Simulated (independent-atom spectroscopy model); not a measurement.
## Angle-resolved photoemission from 5.7 nm CeO₂ on Si

Simulated: angle-resolved photoelectron peak ratio of a uniform film on a substrate, with effective attenuation lengths from TPP-2M inelastic mean free paths (nominal band gaps) corrected for elastic scattering by the single-scattering albedo, Dirac-Hartree-Slater cross sections, magic-angle geometry in the dipole approximation. Angles are from the surface normal. Film CeO₂ (7.04 g/cm³) on Si (2.33 g/cm³), photon energy 1486.7 eV, peaks Ce 3d5/2 (film) and Si 2s (substrate).

Attenuation lengths: 0.957 nm for the film peak in the film, 1.82 nm for the substrate peak in the film and 2.75 nm in the substrate.

The ratio is R = R∞·[1 − exp(−d/(L_f cos θ))]/exp(−d/(L_s cos θ)), with L_f and L_s the first two lengths and R∞ = 5.343 the ratio of the bulk signals, which holds the third.

```
emission angle (°)  film/substrate ratio
                 0                   122
                10                   128
                20                   149
                30                   198
```
